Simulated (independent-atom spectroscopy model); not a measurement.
## X-ray reflectivity of TiO₂ / MgF₂ / CeO₂ / Si

Calculated: specular X-ray reflectivity by Parratt recursion with Névot-Croce roughness and Henke factors; no beam divergence or background; θ is the grazing angle of incidence, not 2θ. Photon energy 8047.8 eV; layers from the top.

```tsv
layer	density (g/cm³)	thickness (nm)	roughness of its top (nm)
TiO₂	3.94	2.16	0.29
MgF₂	2.93	32.7	0.17
CeO₂	7.09	4.85	0.67
Si	2.33	substrate	0.48
```

(θ (°), log₁₀ R): (0.070, -0.01), (0.090, -0.01), (0.110, -0.01), (0.130, -0.02), (0.150, -0.02), (0.170, -0.02), (0.190, -0.03), (0.210, -0.04), (0.230, -0.05), (0.250, -0.11), (0.270, -1.07), (0.290, -0.32), (0.310, -0.58), (0.330, -1.35), (0.350, -0.74), (0.370, -0.67), (0.390, -0.95), (0.410, -1.61), (0.430, -1.30), (0.450, -1.02), (0.470, -1.08), (0.490, -1.45), (0.510, -2.09), (0.530, -1.70), (0.550, -1.41), (0.570, -1.44), (0.590, -1.76), (0.610, -2.53), (0.630, -2.36), (0.650, -1.88), (0.670, -1.80), (0.690, -2.01), (0.710, -2.64), (0.730, -3.75), (0.750, -2.52), (0.770, -2.25), (0.790, -2.32), (0.810, -2.70), (0.830, -3.62), (0.850, -3.26)

The reflectivity stays below one half from 0.27° on. Away from its ends the grid shows 7 minima deeper than 0.02 in log₁₀ R, and log₁₀ R is -3.3 at 0.85°.
